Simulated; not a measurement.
Input:

Input:
```yaml
crystal:
  lattice:
    - [3.1288434517, 0.0, 0.0]
    - [-1.5644217258, 2.7096579136, 0.0]
    - [0.0, 0.0, 7.6272500708]
  atoms:
    - { symbol: Hf, position: [0.3333333333, 0.6666666667, 0.7209577498] }
    - { symbol: Hf, position: [0.3333333333, 0.6666666667, 0.2790422502] }
    - { symbol: Si, position: [0.0, 0.0, 0.0] }
    - { symbol: B, position: [0.0, 0.0, 0.5] }
    - { symbol: B, position: [0.6666666667, 0.3333333333, 0.5] }
kpoints:
  mp_grid: { grid: [15, 15, 6] }
hamiltonian:
  xc: pbesol
  pseudopotentials: { paw: { folder: ./paw }, kind: paw }
scf:
  occupations: { method: fermi_dirac, width: 0.1 }
phonons:
  method: dfpt
  response_accuracy: low
  eigenvectors: true
  rigid_motions: translations
```

Output (shortened):

```
Pseudopotential: Hf, paw, valence charge 26
Pseudopotential: Si, paw, valence charge 4
Pseudopotential: B, paw, valence charge 3
Functional definition: PBEsol
Crystal: 5 atoms, lattice volume = 64.665 Å³
Basis set: ecut = 420 eV, 1249 PW (Γ), exchange–correlation on 48×48×108 points (8 copies of the dense FFT grid, shifted against one another)
Bands: 38, of which v1, the nominal top of the filled ones, is band 31 counted from 1 (30 counted from 0)
Symmetry: 12 space group operations
k-points: 368 of 1350 (irreducible under 2 space group operations, time reversal used)
SCF iter   1: F=—  HF=-32129.978462 eV  |F-HF|=—  |Δ(HF+E_count)|=         —  Δρ=5.32e-2  dr2=5.93e0  ethr=3.10e-3  ⟨swp⟩=5.9  Hψ=49932  notcnv=0
preconditioner: auto → Kerker (q_TF=auto, 2.709 Å⁻¹)
SCF iter   2: F=—  HF=-32129.291146 eV  |F-HF|=—  |Δ(HF+E_count)|=   6.87e-1  Δρ=3.03e-2  dr2=2.52e0  ethr=3.10e-3  ⟨swp⟩=2.6  Hψ=24292  notcnv=0  defer=151
SCF iter   3: F=—  HF=-32128.982900 eV  |F-HF|=—  |Δ(HF+E_count)|=   3.08e-1  Δρ=1.05e-2  dr2=1.82e-1  ethr=3.10e-3  ⟨swp⟩=2.7  Hψ=25160  notcnv=0  defer=151
SCF iter   4: F=—  HF=-32128.823368 eV  |F-HF|=—  |Δ(HF+E_count)|=   1.60e-1  Δρ=6.28e-3  dr2=6.54e-2  ethr=2.94e-4  ⟨swp⟩=2.0  Hψ=30763  notcnv=0  defer=162
SCF iter   5: F=—  HF=-32128.812400 eV  |F-HF|=—  |Δ(HF+E_count)|=   1.10e-2  Δρ=1.04e-3  dr2=1.35e-3  ethr=1.05e-4  ⟨swp⟩=2.0  Hψ=18202  notcnv=0  defer=162
SCF iter   6: F=—  HF=-32128.813251 eV  |F-HF|=—  |Δ(HF+E_count)|=   8.51e-4  Δρ=4.99e-4  dr2=4.40e-4  ethr=2.18e-6  ⟨swp⟩=2.1  Hψ=23381  notcnv=0  defer=162
SCF iter   7: F=—  HF=-32128.813077 eV  |F-HF|=—  |Δ(HF+E_count)|=   1.74e-4  Δρ=1.12e-4  dr2=1.28e-5  ethr=7.10e-7  ⟨swp⟩=2.0  Hψ=25239  notcnv=0  defer=162
SCF iter   8: F=—  HF=-32128.813072 eV  |F-HF|=—  |Δ(HF+E_count)|=   5.18e-6  Δρ=3.14e-5  dr2=9.79e-7  ethr=2.07e-8  ⟨swp⟩=2.0  Hψ=25235  notcnv=0  defer=162
SCF iter  13: F=-32128.813070 eV  HF=-32128.813070 eV  |F-HF|=1.46e-11  |Δ(HF+E_count)|=  1.09e-11  Δρ=3.43e-8  dr2=6.17e-13  ethr=1.00e-12  ⟨swp⟩=5.3  Hψ=59873  notcnv=0
SCF 1 converged in 13 iterations: F = -32128.813070 eV  dr2 = 6.17e-13
DFPT response loops at Γ: preconditioner auto → Kerker (q_TF=auto, 2.709 Å⁻¹) (partly filled bands, converged f_vac=0.000) …
SCF converged after 13 iterations
Free energy (F): -32128.813070 eV
Harris-Foulkes:  -32128.813070 eV  (|F-HF|=1.46e-11)
Internal energy: -32128.779441 eV  (E = F + TS)
E sigma→0 (E₀):  -32128.796255 eV
Entropy (-TS):   -0.033629 eV (-6.726 meV/atom)
Fermi energy:    17.073329 eV
--- Per-component energies (eV) ---
  E_band       = 47.009633
  E_kinetic    = 964.594928
  E_local      = -14590.297518  (includes V_loc(G=0)·N_el)
  E_nonlocal   = 170.163763
  E_hartree    = 7137.721873
  E_xc         = -654.797500
  E_vxc        = -640.121975  (∫ρ·V_xc dr)
  E_paw        = -15801.210543  (= ΣΔE_a)
  E_vpaw       = -132.773573  (= ΣTr[D̂ρ^β])
  E_aug_tail   = 0.000223  (compensation charges beyond the density's cutoff)
  E_ewald      = -9357.517764
  E_core_change = 2.563095  (= ΣΔE_core)
  E_smearing   = -0.033629  (= −TS)
  E_closure    = 0.000000  (closes the sum)
  Σ components = -32128.813070   (vs F -32128.813070, Δ=0.00e0)
  [band-id]    e_kinetic+e_local+e_nonlocal+2·e_hartree+e_vxc+e_vpaw+e_augmentation_tail = 47.009595   (vs E_band 47.009633, Δ=-3.76e-5)
--- Band table (eV; the first three rows and the last of 368) ---
  k-point 0: bands = ["-44.3834", "-44.3776", "-13.4341", "-13.2263", "-12.7159", "-12.7159", "-12.7003", "-12.7003", "4.3440", "5.6585", "5.6618", "5.6789", "5.6789", "5.6808", "5.6825", "5.6940", "5.6940", "5.6974", "5.6974", "5.7135", "5.7135", "5.7888", …
  k-point 1: bands = ["-44.3833", "-44.3776", "-13.4298", "-13.2308", "-12.7157", "-12.7157", "-12.7004", "-12.7004", "4.3911", "5.6595", "5.6613", "5.6791", "5.6791", "5.6804", "5.6826", "5.6939", "5.6939", "5.6977", "5.6977", "5.7132", "5.7132", "5.7888", …
  k-point 2: bands = ["-44.3832", "-44.3777", "-13.4206", "-13.2406", "-12.7154", "-12.7154", "-12.7008", "-12.7008", "4.4969", "5.6598", "5.6626", "5.6792", "5.6794", "5.6794", "5.6827", "5.6935", "5.6935", "5.6984", "5.6984", "5.7125", "5.7125", "5.7889", …
  k-point 367: bands = ["-44.3357", "-44.3302", "-13.3357", "-13.3025", "-13.2737", "-13.1069", "-12.9983", "-12.9752", "5.6195", "5.6569", "5.6763", "5.6792", "5.6856", "5.6863", "5.6963", "5.6985", "5.7080", "5.7183", "5.7212", "5.7227", "5.7482", "5.7493", …
--- Phonons (Γ-DFPT): 8 representative perturbations + reference, on 368 of 1350 k-points (Σ response iterations 28) ---
  ASR residual: 1.852e-4 → 0.000e0 eV/Å²; symmetrization residual: 8.478e-5 eV/Å²
  ASR residual per site (eV/Å²): 1.85e-4 1.85e-4 1.77e-5 3.72e-5 3.14e-5
  Γ frequencies (cm⁻¹): 0.00 0.00 0.00 133.19 133.19 174.24 174.68 174.68 371.57 451.57 451.57 504.53 580.30 828.53 828.53
  non-analytic LO–TO correction: not included (Born effective charges unavailable; polar crystals: no LO–TO splitting at Γ)
```

Cost: around 12 core-minutes (rough) on shared cores.

Space group P-6m2. The start of the workflow was typed in or built on a structure type; neither database checked (COD, Materials Project) lists it. Its standing as an ambient phase is unchecked. Symmetry was held in the PBEsol relaxation; its stability against distortions is not shown here. The run is not spin-polarised. As this level gives no gap, phonon frequencies hold no LO–TO term and depend on the k-mesh and smearing (Fermi–Dirac, 0.1 eV here). Scalar-relativistic: spin–orbit coupling is off unless named, which matters more the heavier the elements.

Potentials: the earlier of the program's two PAW sets. The files were generated under PBE; for other functionals the program regenerates the frozen cores, and for LDA and PBEsol the local potential too.

The program is a plane-wave DFT code.
